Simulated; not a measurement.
MoSe$_{2}$:
```yaml
crystal:
  lattice:
    - [3.30732, 0.00000, 0.00000]
    - [-1.65366, 2.86422, 0.00000]
    - [0.00000, 0.00000, 13.16509]
  atoms:
    - { symbol: Mo, position: [0.66667, 0.33333, 0.75000] }
    - { symbol: Mo, position: [0.33333, 0.66667, 0.25000] }
    - { symbol: Se, position: [0.33333, 0.66667, 0.87570] }
    - { symbol: Se, position: [0.66667, 0.33333, 0.12430] }
    - { symbol: Se, position: [0.66667, 0.33333, 0.37570] }
    - { symbol: Se, position: [0.33333, 0.66667, 0.62430] }
```

x, y and z are the axes in which the lattice vectors are written.

### Question
Give the high-frequency dielectric tensor and the Born effective charge tensors of the independent atoms from DFPT, plane-wave PAW r²SCAN+D4.

### Answer

ε∞:
```
15.9  0.00  0.00
0.00  15.9  0.00
0.00  0.00  6.54
```
Z* of atom 1 (Mo), rows: field, columns: displacement, in e:
```
-1.62   0.00   0.00
 0.00  -1.62   0.00
 0.00   0.00  -0.76
```
Z* of atom 3 (Se), rows: field, columns: displacement, in e:
```
0.81  0.00  0.00
0.00  0.81  0.00
0.00  0.00  0.38
```

Static charges for comparison (Bader): Mo1 +1.06, Se3 -0.53 e. Born charges measure polarisation by displacement and can exceed these by far.

Space group P6_3/mmc. The cell was relaxed with r²SCAN+D4 under the symmetry of its start; of distortions, only those at the zone centre were tested. No spin polarisation was allowed. Spin–orbit coupling is left out wherever it is not named.

Potentials: the earlier of the program's two PAW sets.
